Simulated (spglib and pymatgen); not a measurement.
Space group Pnma (No. 62); a = 5.757 Å, b = 7.963 Å, c = 5.490 Å, α = β = γ = 90.00°

```csv
atom,site,symmetry,x,y,z
Gd,4c,.m.,0.4397,0.2500,0.4811
Sc,4b,-1,0.0000,0.0000,0.5000
O,8d,1,0.1961,0.0650,0.1936
O,4c,.m.,0.0517,0.2500,0.6237
```

Q: List the spots of the zero-order Laue zone for the beam along [1 -1 0].

A: one of each Friedel pair, out to 0.73 1/Å (kinematic intensities, thin crystal, no double diffraction; above 0.5 % of the strongest):

| hkl | g (1/Å) | d (Å) | I (%) |
|---|---|---|---|
| 111 | 0.281 | 3.555 | 13 |
| 1 1 -1 | 0.281 | 3.555 | 13 |
| 002 | 0.364 | 2.745 | 100 |
| 112 | 0.423 | 2.366 | 11 |
| 1 1 -2 | 0.423 | 2.366 | 11 |
| 220 | 0.429 | 2.333 | 20 |
| 221 | 0.466 | 2.147 | 5.6 |
| 2 2 -1 | 0.466 | 2.147 | 5.6 |
| 113 | 0.587 | 1.704 | 6.1 |
| 1 1 -3 | 0.587 | 1.704 | 6.1 |
| 331 | 0.668 | 1.496 | 22 |
| 3 3 -1 | 0.668 | 1.496 | 22 |
| 223 | 0.695 | 1.440 | 1.3 |
| 2 2 -3 | 0.695 | 1.440 | 1.3 |
| 004 | 0.729 | 1.373 | 29 |

Structure: Materials Project mp-5690, relaxed with DFT. By spglib and pymatgen, symprec 0.01 Å.
